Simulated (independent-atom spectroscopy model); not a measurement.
LiNbO₃: microprobe k-ratios

Material: LiNbO₃, density 4.65 g/cm³ (nominal value). Simulated microprobe data: single-scattering Monte Carlo (8000 tracks, Dirac elastic cross sections, Joy-Luo stopping), k-ratios against notional pure-element standards, absorption on the way out, no fluorescence or Coster-Kronig feeding. H to Be give no line. Absorption of lines under 1 keV comes from tables that are poor there, so their k-ratios are uncertain by tens of per cent; lines near an edge of the matrix are ill-defined too.

Beam 15 keV at normal incidence, take-off angle 52.5°.

```
 line  mass share (%)  k-ratio  k / mass fraction  escaping fraction  mean depth (nm)
Nb Lα            62.8    0.563               0.90               0.88              360
 O Kα            32.5    0.101               0.31               0.19              410
```

Run: 0.54 s of CPU time on 1 thread of Intel(R) Xeon(R) Processor @ 2.60GHz (shared host), peak memory 0.87 GiB. The time includes the standards where they had not yet been cached.
